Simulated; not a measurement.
A run. Input:

Input:
```yaml
crystal:
  lattice:
    - [-1.7551485901, 1.9631356844, 6.2986354857]
    - [1.7551485901, -1.9631356844, 6.2986354857]
    - [1.7551485901, 1.9631356844, -6.2986354857]
  atoms:
    - { symbol: Sr, position: [0.1467657475, 0.6467657475, 0.5] }
    - { symbol: Sr, position: [0.8532342525, 0.3532342525, 0.5] }
    - { symbol: Cu, position: [0.5, 0.0, 0.5] }
    - { symbol: O, position: [0.0, 0.0, 0.0] }
    - { symbol: O, position: [0.3458729593, 0.8458729593, 0.5] }
    - { symbol: O, position: [0.6541270407, 0.1541270407, 0.5] }
kpoints:
  mp_grid: { grid: [16, 16, 16] }
hamiltonian:
  xc: r2scan
  pseudopotentials: { kind: paw }
scf:
  occupations: { method: gaussian, width: 0.05 }
relax:
  f_tol: 0.01
  max_steps: 60
  cell: { stress_tol: 0.015 }
output: { eigenvalues: true }
```

Output (shortened):

```
basis.fft_grid_basis auto: the FFT boxes are laid along the combinations [[1, 0, 1], [0, 1, 1], [0, 0, 1]] of the cell's own vectors, 3.926, 3.510 and 6.827 Å …
Pseudopotential: Sr, paw, valence charge 10
Pseudopotential: Cu, paw, valence charge 19
Pseudopotential: O, paw, valence charge 6
Functional definition: r2SCAN
Crystal: 6 atoms, lattice volume = 86.810 Å³
Basis set: ecut = 500 eV, 2223 PW (Γ), FFT grids on a1+a3, a2+a3, a3, exchange–correlation on 120×108×200 points (64 copies of the dense FFT grid, shifted against one another)
Bands: 35, of which v1, the nominal top of the filled ones, is band 29 counted from 1 (28 counted from 0)
Symmetry: 8 space group operations
Space group: Immm (ITA 71), of the structure as read, at distance tolerance 4.4e-5 Å
k-points: 621 of 4096
SCF 1 converged in 10 iterations: F = -15453.257600 eV  dr2 = 4.22e-8
relax step   1: F+E_penalty+E_count = -15453.25760026 eV  Δ(F+E_penalty+E_count) = +0.000e0 eV  max|allowed force component| = 7.416e-3 eV/Å  Δτ_max = 0.0000 Å  P = -0.004 GPa  Ω = 86.810 Å³  (10 SCF iters, dr2 threshold 1.00e-7 eV, accepted)
Crystal: 6 atoms, lattice volume = 86.800 Å³
SCF 2 converged in 8 iterations: F = -15453.257597 eV  dr2 = 2.62e-9
relax step   2: F+E_penalty+E_count = -15453.25759722 eV  Δ(F+E_penalty+E_count) = +3.040e-6 eV  max|allowed force component| = 1.111e-2 eV/Å  Δτ_max = 0.0009 Å  P = -0.001 GPa  Ω = 86.800 Å³  energy of the carried Pulay correction = +2.460e-6 eV  (8 SCF …
Crystal: 6 atoms, lattice volume = 86.807 Å³
SCF 3 converged in 10 iterations: F = -15453.257607 eV  dr2 = 7.95e-13
relax step   3: F+E_penalty+E_count = -15453.25760651 eV  Δ(F+E_penalty+E_count) = -6.246e-6 eV  max|allowed force component| = 3.933e-3 eV/Å  Δτ_max = 0.0003 Å  P = -0.002 GPa  Ω = 86.807 Å³  energy of the carried Pulay correction = +5.635e-7 eV  (10 SCF iters, accepted)
Crystal: 6 atoms, lattice volume = 86.807 Å³
SCF 4 converged in 6 iterations: F = -15453.257609 eV  dr2 = 2.39e-10
relax step   4: F+E_penalty+E_count = -15453.25760943 eV  Δ(F+E_penalty+E_count) = -2.928e-6 eV  max|allowed force component| = 2.178e-3 eV/Å  Δτ_max = 0.0002 Å  P =  0.000 GPa  Ω = 86.807 Å³  energy of the carried Pulay correction = +1.814e-7 eV  (6 SCF …
Crystal: 6 atoms, lattice volume = 86.811 Å³
SCF 5 converged in 6 iterations: F = -15453.257610 eV  dr2 = 3.17e-10
relax step   5: F+E_penalty+E_count = -15453.25760974 eV  Δ(F+E_penalty+E_count) = -3.035e-7 eV  max|allowed force component| = 3.223e-4 eV/Å  Δτ_max = 0.0002 Å  P = -0.002 GPa  Ω = 86.811 Å³  energy of the carried Pulay correction = -1.336e-6 eV  (6 SCF …
Crystal: 6 atoms, lattice volume = 86.811 Å³
SCF 6 converged in 7 iterations: F = -15453.257610 eV  dr2 = 1.93e-12
relax step   6: F+E_penalty+E_count = -15453.25761030 eV  Δ(F+E_penalty+E_count) = -5.619e-7 eV  max|allowed force component| = 3.343e-4 eV/Å  Δτ_max = 0.0000 Å  P = -0.002 GPa  Ω = 86.811 Å³  stress off target by 4.22e-3 GPa  SCF on the basis re-selected at …
SCF converged after 7 iterations
Free energy (F): -15453.257610 eV
Harris-Foulkes:  -15453.257610 eV  (|F-HF|=1.82e-12)
Internal energy: -15453.255235 eV  (E = F + TS)
E sigma→0 (E₀):  -15453.256423 eV
Entropy (-TS):   -0.002375 eV (-0.396 meV/atom)
Fermi energy:    10.381578 eV
--- Per-component energies (eV) ---
  E_band       = -623.683924
  E_kinetic    = 1322.100599
  E_local      = -8100.351778  (includes V_loc(G=0)·N_el)
  E_nonlocal   = 938.662372
  E_hartree    = 3323.362441
  E_xc         = -634.969467
  E_vxc        = -802.144598  (∫ρ·V_xc dr)
  E_paw        = -7584.869364  (= ΣΔE_a)
  E_vpaw       = -676.854366  (= ΣTr[D̂ρ^β])
  E_aug_tail   = 0.003267  (compensation charges beyond the density's cutoff)
  E_vtau       = 48.175781  (kinetic-family band-sum trace: ∫τ·v_τ [+ j·A + Jᵃ·Aᵃ] dr)
  E_ewald      = -4716.504301
  E_core_change = -0.689004  (= ΣΔE_core)
  E_smearing   = -0.002375  (= −TS)
  E_closure    = 0.000000  (closes the sum)
  Σ components = -15453.257610   (vs F -15453.257610, Δ=0.00e0)
--- Forces (eV/Å), atoms counted from 1 ---
  atom   1  Sr     0.00000000     0.00000000     0.00033431
  atom   2  Sr     0.00000000     0.00000000    -0.00033431
  atom   3  Cu     0.00000000     0.00000000     0.00000000
  atom   4  O      0.00000000     0.00000000     0.00000000
  atom   5  O      0.00000000     0.00000000     0.00025257
  atom   6  O      0.00000000     0.00000000    -0.00025257
  max |Σ_I F_I| component: 0.00e0 eV/Å
--- Stress (GPa, compression-positive) ---
        0.001411       0.000000       0.000000
        0.000000      -0.002648       0.000000
        0.000000       0.000000      -0.004215
  P = ⅓ Tr σ = -0.0018 GPa (-0.018 kbar)
--- Band table (eV; the first three rows and the last of 621) ---
  k-point 0: bands = ["-106.6151", "-62.5005", "-62.4980", "-62.2969", "-24.8321", "-24.7319", "-9.3697", "-8.4474", "-8.2510", "-6.2876", "-6.1235", "-6.0042", "-5.9166", "-5.8859", "-5.7679", "5.2378", "5.6385", "6.0888", "6.4036", "6.5844", "6.8288", …
  k-point 1: bands = ["-106.6151", "-62.5005", "-62.4980", "-62.2969", "-24.8271", "-24.7300", "-9.3592", "-8.4890", "-8.3029", "-6.2591", "-6.1179", "-6.0045", "-5.9006", "-5.8655", "-5.7513", "5.2050", "5.5367", "5.9561", "6.4828", "6.5492", "6.6933", …
  k-point 2: bands = ["-106.6151", "-62.5005", "-62.4981", "-62.2970", "-24.8129", "-24.7246", "-9.3329", "-8.5777", "-8.4169", "-6.2506", "-6.1571", "-5.9990", "-5.8152", "-5.7860", "-5.7269", "5.0480", "5.3610", "5.7183", "6.4382", "6.4586", "6.5877", …
  k-point 620: bands = ["-106.6151", "-62.5005", "-62.4980", "-62.2969", "-24.8087", "-24.7558", "-9.5053", "-8.3338", "-8.0492", "-6.3173", "-6.2430", "-6.0920", "-6.0544", "-5.8639", "-5.6206", "5.2736", "5.6801", "6.3819", "6.4246", "6.5684", "6.8049", …
--- Relaxed structure (5 steps of the walk, 4 accepted, 1 SCFs on fresh bases) ---
  F+E_penalty+E_count = -15453.25761030 eV   max|allowed force component| = 3.343e-4 eV/Å   (the final SCF, on the basis selected at the relaxed cell)
  cell:  # Å, volume = 86.8111 Å³
    - [-1.7547975684470287, 1.9638489584271686, 6.297675646519871]
    - [1.7547975684470287, -1.9638489584271686, 6.297675646519871]
    - [1.7547975684470287, 1.9638489584271686, -6.297675646519871]
  atoms:
    - { symbol: Sr, position: [0.14677074931660689, 0.6467707493166069, 0.49999999999999994] }
    - { symbol: Sr, position: [0.853229250683393, 0.3532292506833931, 0.49999999999999994] }
    - { symbol: Cu, position: [0.49999999999999994, 0.0, 0.49999999999999994] }
    - { symbol: O, position: [0.0, 0.0, 0.0] }
    - { symbol: O, position: [0.3459218569914278, 0.8459218569914276, 0.49999999999999994] }
    - { symbol: O, position: [0.654078143008572, 0.15407814300857212, 0.49999999999999994] }
```

Cost: very roughly 11 core-minutes on shared cores.

The first step of the workflow began from a Materials Project structure, measured or hypothetical; the Crystallography Open Database files this formula in space group No. 71, but the cells were not matched. Whether it is the stable phase at ambient conditions was not checked. The r²SCAN relaxation kept the symmetry of its start; its stability against distortions is not shown here. No spin polarisation was allowed, so this is a non-magnetic, metallic state. Real Sr₂CuO₃ is an antiferromagnetic insulator with a spin on each Cu²⁺, and the bands and energy here are not those of its ground state. No Hubbard U is applied. Scalar-relativistic: spin–orbit coupling is off unless named, which matters more the heavier the elements.

Potentials: the later of the program's two PAW sets.

The program is a plane-wave DFT code.
